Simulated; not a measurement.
## antiAuCu3-structured Th₃Rh

Method: PBEsol, scalar-relativistic; no spin polarisation; PAW, 420 eV, Γ-centred 8×8×8 mesh, 0.05 eV Gaussian smearing; PAW files: the program's generated set soft_2.

```xyz
4
Lattice="4.6947 0.0000 0.0000 0.0000 4.6947 0.0000 0.0000 0.0000 4.6947" Properties=species:S:1:pos:R:3 pbc="T T T"
Th    0.0000    2.3474    2.3474
Th    2.3474    2.3474    0.0000
Th    2.3474    0.0000    2.3474
Rh    0.0000    0.0000    0.0000
```

This is a trial structure made by placing the elements on a prototype's sites, so it needn't be the stable form.

Question: Which orbitals carry the states at the Fermi level, and how many states are there?

Answer: Within 0.1 eV of it: Th 6d 56 %, Th 5f 19 %, Rh 4d 17 % (shares among the projected shells; no valence p shell of Th is among them; no valence p shell of Rh is among them). The density of states at the Fermi level is about 7 states/eV per cell, averaged over 0.3 eV.

Density of states (tetrahedra, averaged over 0.3 eV; states/eV per cell of 4 atoms; energy in eV from the Fermi level; projections on Löwdin-orthogonalised atomic orbitals, summed over sites):

| E | total | Th 6d | Rh 4d | Th 5f | Th 7s | Th 6p |
| --- | --- | --- | --- | --- | --- | --- |
| -5.20 | 0.0 | 0.0 | 0.0 | 0.0 | 0.0 | 0.0 |
| -4.90 | 0.1 | 0.0 | 0.0 | 0.0 | 0.0 | 0.0 |
| -4.60 | 0.2 | 0.0 | 0.0 | 0.0 | 0.1 | 0.0 |
| -4.30 | 0.3 | 0.1 | 0.0 | 0.0 | 0.1 | 0.0 |
| -4.00 | 0.6 | 0.3 | 0.0 | 0.0 | 0.2 | 0.0 |
| -3.70 | 1.0 | 0.6 | 0.0 | 0.0 | 0.2 | 0.0 |
| -3.40 | 2.2 | 1.1 | 0.4 | 0.1 | 0.3 | 0.1 |
| -3.10 | 4.1 | 1.9 | 1.2 | 0.1 | 0.5 | 0.1 |
| -2.80 | 7.7 | 3.1 | 3.1 | 0.3 | 0.7 | 0.1 |
| -2.50 | 9.2 | 3.0 | 4.7 | 0.4 | 0.7 | 0.2 |
| -2.20 | 6.4 | 1.9 | 3.6 | 0.3 | 0.3 | 0.1 |
| -1.90 | 8.1 | 1.7 | 5.4 | 0.5 | 0.2 | 0.2 |
| -1.60 | 5.8 | 1.2 | 3.6 | 0.4 | 0.1 | 0.1 |
| -1.30 | 3.3 | 1.6 | 0.9 | 0.4 | 0.1 | 0.1 |
| -1.00 | 3.7 | 2.0 | 0.7 | 0.4 | 0.2 | 0.1 |
| -0.70 | 4.4 | 2.3 | 1.0 | 0.5 | 0.3 | 0.1 |
| -0.40 | 5.7 | 3.1 | 1.1 | 0.8 | 0.3 | 0.1 |
| -0.10 | 8.2 | 4.6 | 1.5 | 1.4 | 0.3 | 0.2 |
| 0.20 | 5.5 | 2.9 | 0.7 | 1.4 | 0.2 | 0.1 |
| 0.50 | 7.1 | 3.4 | 0.7 | 2.4 | 0.3 | 0.2 |
| 0.80 | 6.6 | 2.6 | 0.5 | 2.9 | 0.2 | 0.1 |
| 1.10 | 5.5 | 1.9 | 0.3 | 2.8 | 0.2 | 0.1 |

The calculation's cell holds 53 valence electrons, an odd number. Without magnetic order each band takes two, so one stays part-filled and the crystal must be a metal. (Only strong correlation, outside this picture, could make a Mott insulator of it.)

No spin–orbit coupling, a notable omission for heavy elements.

Time and hardware: the PBEsol single point behind this (4 atoms in its input) took 4.3 s of wall time on 4 threads (processor not recorded). The program was a development build.
